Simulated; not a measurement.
Input:

SiO$_{2}$:
```xyz
9
Lattice="4.9822 0.0000 0.0000 -2.4911 4.3148 0.0000 0.0000 0.0000 5.4674" Properties=species:S:1:pos:R:3 pbc="T T T"
Si     2.3756     0.0000     3.6449
Si    -1.1878     2.0573     1.8225
Si     1.3033     2.2575     0.0000
O      1.4366     1.1016     4.3503
O      3.3100     0.6933     2.5279
O      2.7268     2.5199     0.7054
O      0.2357     1.7949     1.1170
O     -1.0546     3.2132     2.9395
O      0.8189     3.6215     4.7619
```

This is the HSE06-relaxed structure.

Problem. All from plane-wave PAW HSE06, unless another level is named. Give the band gap.

Solution. 7.69 eV (indirect).

Problem. What about the smallest direct gap on the standard path?

Solution. 8.05 eV.

Problem. What about the conduction-band minimum?

Solution. at Γ.

Problem. Next, the valence-band maximum?

Solution. at K.

Space group P3_221. The HSE06 relaxation kept the symmetry of its start. The hybrid was solved on a coarse mesh, the path and, where they were found, the r²SCAN edge points; its band edges are the extreme levels among these.

Potentials: the later of the program's two PAW sets.
